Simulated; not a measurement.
The relaxed structure here is a generated cell of C: the first start was made by placing the elements on the sites of a structure type, and the end was not matched to a known phase here, so it may be hypothetical. Known forms of C include space group No. 194, 227.

The end point of a relaxation of C. Space group Pm-3m (No. 221), simple cubic type. These are r2SCAN (plane waves to 500 eV, PAW, scalar-relativistic) values and carry that method's errors.

```cif
data_C
_chemical_formula_sum 'C1'
_space_group_name_H-M_alt 'P 1'
_space_group_IT_number 1
_cell_length_a 1.77870
_cell_length_b 1.77870
_cell_length_c 1.77870
_cell_angle_alpha 90.000
_cell_angle_beta 90.000
_cell_angle_gamma 90.000
loop_
_space_group_symop_operation_xyz
  'x, y, z'
loop_
_atom_site_label
_atom_site_type_symbol
_atom_site_fract_x
_atom_site_fract_y
_atom_site_fract_z
_atom_site_occupancy
C1 C 0.00000 0.00000 0.00000 1
```

For C, the volume per atom is 5.63 Å³ and the density is 3.54 g/cm³. The band gap is no gap (metallic) and the density of states at the Fermi level is about 0.26 states/eV/atom (0.05 eV Fermi–Dirac broadening, 26×26×26 k-mesh). The shortest distances is C–C 1.78 Å. The k-mesh is 26×26×26.

The run was made without spin polarisation, so magnetic order was not tested.

The run could not lower the symmetry of its start; a shaken copy of this end point relaxes with r2SCAN to C2/m (No. 12) at a tolerance of 0.01 Å, Cmmm (No. 65) at 0.1 Å, 1.01 eV/atom lower.
